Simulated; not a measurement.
## LuF3: rattling a relaxed structure

It was reached by relaxing an invented guess, and it needn't be the stable form of this composition.

Computed with DFT PBE, scalar-relativistic, plane waves, PAW. Cutoff 420 eV; k points 6×6×6 on the computed 8-atom cell (Γ-centred); Gaussian smearing, width 0.02 eV; no spin polarisation.

The cell below (8 atoms, space group P6_3/m (No. 176)) is relaxed within its symmetry.

```yaml
crystal:
  lattice:
    - [5.86457, 0.00000, 0.00000]
    - [-2.93228, 5.07886, 0.00000]
    - [0.00000, 0.00000, 3.54028]
  atoms:
    - { symbol: Lu, position: [0.66667, 0.33333, 0.75000] }
    - { symbol: Lu, position: [0.33333, 0.66667, 0.25000] }
    - { symbol: F, position: [0.91576, 0.59481, 0.25000] }
    - { symbol: F, position: [0.08424, 0.40519, 0.75000] }
    - { symbol: F, position: [0.59481, 0.67905, 0.75000] }
    - { symbol: F, position: [0.40519, 0.32095, 0.25000] }
    - { symbol: F, position: [0.32095, 0.91576, 0.75000] }
    - { symbol: F, position: [0.67905, 0.08424, 0.25000] }
```

For the test it was strained at random (σ = 1.5 % a component), the atoms were moved at random (σ = 0.10 Å), and all was relaxed again on a coarse 4×3×3 mesh (in the run’s order of axes) with 0.10 eV smearing, with no symmetry imposed.

Question: Does it come back?

Answer: It returns, within 1 meV/atom of the unmoved cell on that mesh and with the same symmetry when read at 0.1 Å. No instability shows in this cell; modes of other wave vectors, which need another repeat, aren't tested.

Wall times with 8 atoms in the input, where recorded: PBE single point, 4.2 s; PBE cell relaxation (2 runs), 96 s to 2.4 min each. They ran on one thread of Arm Neoverse V1. Launch command: `dft run input.yaml --threads 1 --pin off --max-ram 2560MiB --backend cpu --events-out ev --progress --plain --runs-dir out`. This isn't a like-for-like benchmark. The hosts were shared with other jobs. The program was a development build.
